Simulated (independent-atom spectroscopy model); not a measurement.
# X-ray reflectivity of PbS / Be / Pd / Al₂O₃

Calculated: specular X-ray reflectivity by Parratt recursion with Névot-Croce roughness and Henke factors; no beam divergence or background; θ is the grazing angle of incidence, not 2θ. Photon energy 8047.8 eV; layers from the top.

| layer | density (g/cm³) | thickness (nm) | roughness of its top (nm) |
| --- | --- | --- | --- |
| PbS | 7.2 | 1.81 | 0.6 |
| Be | 1.58 | 11.5 | 0.23 |
| Pd | 10.73 | 11.9 | 0.2 |
| Al₂O₃ | 3.95 | substrate | 0.99 |

(θ (°), log₁₀ R): (0.090, -0.03), (0.130, -0.04), (0.170, -0.06), (0.210, -0.10), (0.250, -0.16), (0.290, -0.16), (0.330, -0.10), (0.370, -0.12), (0.410, -0.21), (0.450, -0.43), (0.490, -0.90), (0.530, -1.27), (0.570, -1.57), (0.610, -1.52), (0.650, -1.27), (0.690, -1.30), (0.730, -1.62), (0.770, -2.37), (0.810, -4.17), (0.850, -2.93), (0.890, -2.64), (0.930, -2.28), (0.970, -2.05), (1.010, -2.04), (1.050, -2.24), (1.090, -2.69), (1.130, -3.55), (1.170, -4.63), (1.210, -3.53), (1.250, -3.05), (1.290, -2.78), (1.330, -2.67), (1.370, -2.73), (1.410, -2.94), (1.450, -3.34), (1.490, -4.06), (1.530, -5.29), (1.570, -4.01), (1.610, -3.55), (1.650, -3.34), (1.690, -3.27), (1.730, -3.33), (1.770, -3.50), (1.810, -3.79), (1.850, -4.22), (1.890, -4.68), (1.930, -4.49), (1.970, -4.14), (2.010, -3.94), (2.050, -3.85), (2.090, -3.85), (2.130, -3.93), (2.170, -4.07), (2.210, -4.29), (2.250, -4.57), (2.290, -4.79), (2.330, -4.74), (2.370, -4.54), (2.410, -4.37), (2.450, -4.27)

The reflectivity stays below one half from 0.45° on. Away from its ends the grid shows 7 minima deeper than 0.02 in log₁₀ R, and log₁₀ R is -4.3 at 2.45°.
